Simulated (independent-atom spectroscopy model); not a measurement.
Calculated: specular X-ray reflectivity by Parratt recursion with Névot-Croce roughness and Henke factors; no beam divergence or background; θ is the grazing angle of incidence, not 2θ. Photon energy 8047.8 eV (λ = 1.5406 Å).

Question: A film of Co lies on SrTiO₃ (density 5.12 g/cm³, roughness 0.85 nm). What thickness, density and surface roughness give this curve?

```csv
θ (°),log₁₀ R
0.07,-0.02
0.09,-0.03
0.11,-0.04
0.13,-0.05
0.15,-0.05
0.17,-0.06
0.19,-0.07
0.21,-0.08
0.23,-0.10
0.25,-0.11
0.27,-0.12
0.29,-0.14
0.31,-0.17
0.33,-0.20
0.35,-0.25
0.37,-0.32
0.39,-0.46
0.41,-0.65
0.43,-0.85
0.45,-1.03
0.47,-1.14
0.49,-1.33
0.51,-1.48
0.53,-1.50
0.55,-1.65
0.57,-1.86
0.59,-1.88
0.61,-1.88
0.63,-2.05
0.65,-2.27
0.67,-2.25
0.69,-2.21
0.71,-2.35
0.73,-2.60
0.75,-2.64
0.77,-2.54
0.79,-2.60
0.81,-2.84
0.83,-3.03
0.85,-2.92
```

Answer: The curve was made with thickness 42.6 nm, density 8.75 g/cm³ and roughness 0.94 nm. In a fit the fringe spacing fixes the thickness, the fringe contrast, and the critical angle where the film's is the higher one, the density, and the decay at high angle the roughness. Three successive clear minima on this grid, from 0.65° to 0.83°, give λ/(2Δsin θ) ≈ 49 nm without a refraction correction.
